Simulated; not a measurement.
**Question.** Each is relaxed and computed with plane-wave PAW r²SCAN. Which is the only one with a gap?
A) Cr2C, P-3m1 (Cr on 2d, C on 1b)
B) LiCrS2, P-3m1 (Li on 1b, Cr on 1a, S on 2d)
C) LiCoAs, P4/nmm (Li on 2c, Co on 2a, As on 2c)
D) LiC6, Cmmm (C on 4i, C on 4i, C on 4i, Li on 2c)

**Answer.** B, LiCrS2, P-3m1 (Li on 1b, Cr on 1a, S on 2d). LiCrS2: gap 1.60 eV (indirect); Cr2C: metal; LiCoAs: metal; LiC6: metal. Spin orders computed, not proven ground states: LiCrS2, P-3m1 (Li on 1b, Cr on 1a, S on 2d) ferromagnetic. Typed or built starts, not in the databases checked: LiC6, Cmmm (C on 4i, C on 4i, C on 4i, Li on 2c). Standing as an ambient phase not checked: LiCrS2, P-3m1 (Li on 1b, Cr on 1a, S on 2d); Cr2C, P-3m1 (Cr on 2d, C on 1b); LiCoAs, P4/nmm (Li on 2c, Co on 2a, As on 2c). All cells were relaxed under the symmetry of their starts (and spin orders); stability against distortions was not tested throughout. Rows with no word on spin ran without spin polarisation. Scalar-relativistic: spin–orbit coupling is off unless named, which matters more the heavier the elements.

Potentials: the later of the program's two PAW sets.
